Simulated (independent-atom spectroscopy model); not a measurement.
## MnPd₃: electron backscattering and penetration

Material: MnPd₃, density 10.474 g/cm³ (from a cell in the Crystallography Open Database). Monte Carlo simulation with 6000 electron tracks, free-atom Dirac elastic cross sections and the Joy-Luo stopping power; no straggling, secondaries or channelling.

Beam tilt 60° from the normal.

| beam (keV) | backscatter coefficient | mean exit energy / beam energy | depth holding 99 % of tracks (nm) | median deposition depth (nm) | radius holding 90 % of exits (nm) |
| --- | --- | --- | --- | --- | --- |
| 2 | 0.52 | 0.74 | 24 | 5.4 | 14 |
| 15 | 0.56 | 0.80 | 510 | 130 | 290 |
| 20 | 0.57 | 0.81 | 810 | 210 | 480 |

Run: 0.74 s of CPU time on 1 thread of Intel(R) Xeon(R) Processor @ 2.60GHz (shared host), peak memory 0.87 GiB.
